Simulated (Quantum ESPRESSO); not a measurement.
## Calculated data, AlSi₄Ge₂N (made-up cell)

All values are calculated (Quantum ESPRESSO 7.5). Calculation on a made-up crystal cell, not a measurement: periodic Kohn-Sham density functional theory in plane waves with PseudoDojo standard norm-conserving scalar-relativistic pseudopotentials, each functional with its own files (v0.5 for PBE, v0.4.1 for LDA and PBEsol), no spin polarisation, no spin-orbit coupling, atoms not relaxed, stress positive in tension, energies less a fixed whole-eV offset for each atom's element; levels are Kohn-Sham levels at fractions of this cell's reciprocal vectors, counted from the reference band (half the neutral cell's valence electrons, rounded up) at Gamma; error bars cover cutoff and k-mesh only, not smearing or the files; added strain carries the atoms with the cell, and shear is the tensor component; each bar is the largest change over components, and at least 0.002 eV, 0.002 eV per angstrom or 0.02 GPa; energies are for the whole cell, and the offsets were chosen from early runs and are not element reference energies.

Common to all runs: lattice type zincblende/diamond; functional pbe; cutoff 1143 eV; fermi dirac smearing 0.1 eV; scf tolerance 1e-07 eV; electrons removed 0; added strain kind shear xy; k mesh 6 x 6 x 6, shifted by half a step.

(1) AlSi₄Ge₂N (made-up cell)

Unstrained structure:
```
CELL_PARAMETERS angstrom
5.40120 -0.02310 0.00280
-0.02310 5.39990 -0.00560
0.00280 -0.00560 5.54800
ATOMIC_POSITIONS crystal
Si 0.00080 0.00216 0.00498
Ge 0.00677 0.50242 0.51310
Si 0.52196 0.00821 0.49639
Si 0.48392 0.47447 0.00611
Al 0.25737 0.24662 0.24844
Ge 0.24337 0.75097 0.74142
Si 0.76605 0.24543 0.74891
N 0.75946 0.75314 0.25234
```

* added strain: 0.0087
* structure shown: before the added strain of 0.0087
* free energy less offsets: 4.248 eV
* smearing term minus ts: -0.06826 eV
* scf iterations: 11
* pressure: 0.668 GPa
* stress xx: -1.056 GPa
* stress yy: -0.758 GPa
* stress zz: -0.1901 GPa
* stress yz: -0.09062 GPa
* stress xz: -1.484 GPa
* stress xy: -2.958 GPa
* error bar energy: 0.00344 eV
* error bar stress: 0.02 GPa
* error bar force: 0.01436 eV/Å
* error bars from: tighter rerun of a related cell

Atoms:
```tsv
atoms element	atom site	atom energy offset (eV)
Si	1	-115
Ge	2	-2430
Si	3	-115
Si	4	-115
Al	5	-64
Ge	6	-2430
Si	7	-115
N	8	-283
```

Forces:
```tsv
site	x (eV/Å)	y (eV/Å)	z (eV/Å)
1	-1.244	-1.523	1.032
2	-1.533	0.1368	-2.399
3	0.9498	-1.873	-0.8473
4	2.432	2.36	-1.368
5	-1.031	-0.8602	1.342
6	1.801	1.137	1.291
7	-1.093	0.07325	0.8323
8	-0.2802	0.5485	0.1163
```

(2) AlSi₄Ge₂N (made-up cell)

Structure as in entry 1.

* added strain: 0.0126
* structure shown: before the added strain of 0.0126
* free energy less offsets: 4.227 eV
* smearing term minus ts: -0.06857 eV
* scf iterations: 11
* pressure: 0.6238 GPa
* stress xx: -1.018 GPa
* stress yy: -0.7086 GPa
* stress zz: -0.1445 GPa
* stress yz: -0.07 GPa
* stress xz: -1.49 GPa
* stress xy: -2.331 GPa
* error bar energy: 0.00344 eV
* error bar stress: 0.02 GPa
* error bar force: 0.01436 eV/Å
* error bars from: tighter rerun of a related cell

Atoms:
```tsv
atoms element	atom site	atom energy offset (eV)
Si	1	-115
Ge	2	-2430
Si	3	-115
Si	4	-115
Al	5	-64
Ge	6	-2430
Si	7	-115
N	8	-283
```

Forces:
```tsv
site	x (eV/Å)	y (eV/Å)	z (eV/Å)
1	-1.201	-1.489	1.094
2	-1.546	0.1815	-2.314
3	0.9952	-1.9	-0.8013
4	2.375	2.304	-1.31
5	-1.027	-0.8427	1.208
6	1.779	1.097	1.207
7	-1.096	0.09557	0.7505
8	-0.2791	0.5546	0.1665
```
